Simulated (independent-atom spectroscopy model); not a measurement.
# X-ray reflectivity of C / Si

Simulated: specular X-ray reflectivity by Parratt recursion with Névot-Croce roughness and Henke factors; no beam divergence or background; θ is the grazing angle of incidence, not 2θ. Photon energy 8047.8 eV; layers from the top.

```
layer  density (g/cm³)  thickness (nm)  roughness of its top (nm)
    C             2.12            11.2                       0.98
   Si             2.33       substrate                        0.9
```

(θ (°), log₁₀ R): (0.100, 0.00), (0.150, 0.00), (0.200, -0.01), (0.250, -1.10), (0.300, -1.76), (0.350, -2.03), (0.400, -2.23), (0.450, -2.45), (0.500, -2.72), (0.550, -3.03), (0.600, -3.34), (0.650, -3.57), (0.700, -3.70), (0.750, -3.79), (0.800, -3.91), (0.850, -4.08), (0.900, -4.31), (0.950, -4.58), (1.000, -4.83), (1.050, -5.00), (1.100, -5.08), (1.150, -5.16), (1.200, -5.29), (1.250, -5.47), (1.300, -5.72), (1.350, -6.01), (1.400, -6.26), (1.450, -6.41), (1.500, -6.48), (1.550, -6.57), (1.600, -6.72), (1.650, -6.94), (1.700, -7.22), (1.750, -7.55), (1.800, -7.82), (1.850, -7.95), (1.900, -8.02), (1.950, -8.12), (2.000, -8.29), (2.050, -8.55)

The reflectivity stays below one half from 0.25° on. Away from its ends the grid shows no minima deeper than 0.02 in log₁₀ R, and log₁₀ R is -8.6 at 2.05°.
